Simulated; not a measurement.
Energy ranking of TbTeN3 structures

All numbers below come from DFT PBE, scalar-relativistic, plane waves, PAW, and for the lanthanide a 4f-in-core norm-conserving potential. Settings: cutoff 690 eV, Γ-centred meshes spaced at most about 0.3 Å⁻¹, and about 0.25 Å⁻¹ or finer for metals (2π included), Gaussian smearing. No spin polarisation.

Formation energies are uncorrected and refer to the elements' standard structures at the same level (N₂ as a molecule).

All energies are static (0 K, no zero-point motion). The comparison covers the computed candidates alone. Spin–orbit coupling, which can matter for Te, is left out. The reference form of Te is held partly by dispersion forces, which this level lacks.

Invented guesses were relaxed alike, and ends that match in structure were merged. ΔE counts from the first row. Coordination counts N atoms around Tb and Te (those within 1.25 times the shortest such distance or 1.15 times the sum of covalent radii, 1.27 where that leaves under three; a plus sign parts nearer from farther groups). The ends were matched against large subsets of the Crystallography Open Database and the Materials Project, so a missing match doesn't prove that a structure is unreported.

```csv
#,reached from,type and space group,atoms,Å³/atom,coordination,ΔE (meV/atom),gap on mesh (eV),in databases
1,BaTiO3 type (P4mm),P4mm (No. 99),5,14.6,"Tb 4+4, Te 5",0,0.00,no match
2,CsIO3 type (R3m),R3m (No. 160),5,13.4,"Tb 3+6, Te 6",159,0.00,no match
3,Sc3TlB type (Pm-3m),"cubic perovskite, Pm-3m (No. 221)",5,12.8,"Tb 12, Te 6",200,0.00,no match
4,TiPbO3 type (P4mm),P4mm (No. 99),5,16.3,"Tb 5+1, Te 4",658,0.00,no match
```

The lowest: Space group P4mm (No. 99), tetragonal, a = 3.772 Å, c = 5.142 Å. Tb is surrounded by 4 N at 2.39 Å, 4 N at 2.82 Å and 4 Te at 3.51 Å; around Te lie 5 N at 1.94–2.05 Å, 1 N at 3.20 Å and 4 Tb at 3.51 Å; around N on a site of symmetry 4mm lie 1 Te at 1.94 Å and 4 Tb at 2.82 Å; N on a site of symmetry 2mm is surrounded by 2 Te at 2.05 Å and 2 Tb at 2.39 Å. Its energy over the elements is +0.13 eV/atom. The separate elements lie lower, so it is unstable against them. An observed structure of this formula, if there is one, may be missing.

```
CELL_PARAMETERS angstrom
3.77197 0.00000 0.00000
0.00000 3.77197 0.00000
0.00000 0.00000 5.14213
ATOMIC_POSITIONS crystal
Tb 0.00000 0.00000 0.87599
Te 0.50000 0.50000 0.43264
N 0.50000 0.50000 0.05577
N 0.50000 0.00000 0.58930
N 0.00000 0.50000 0.58930
```

The second: Space group R3m (No. 160), trigonal, a = 5.681 Å, c = 7.165 Å. Tb has 3 N at 2.41 Å, 6 N at 2.89 Å, 4 Te at 3.29–3.40 Å, 3 N at 3.40 Å and 3 Te at 3.60 Å; Te is surrounded by 6 N at 1.99–2.09 Å, 4 Tb at 3.29–3.40 Å and 3 Tb at 3.60 Å; around N lie 2 Te at 1.99–2.09 Å, 1 Tb at 2.41 Å, 2 N at 2.66 Å, 2 Tb at 2.89 Å and 6 N at 2.90–3.02 Å. Counting N atoms around Tb and Te, the first has Tb 4+4, Te 5 and the second has Tb 3+6, Te 6. Cells relaxed within their symmetry can be saddle points. Some types were kept out of the candidates beforehand, so the set may lack a known form.

The lanthanide is trivalent by construction, without f bands, f moments or other valences. The reference runs of the other elements, and any phases without the lanthanide, used 420 eV, which shifts energies against them by under 10 meV/atom. The lanthanide's reference is the lowest of its hcp, dhcp and fcc cells.
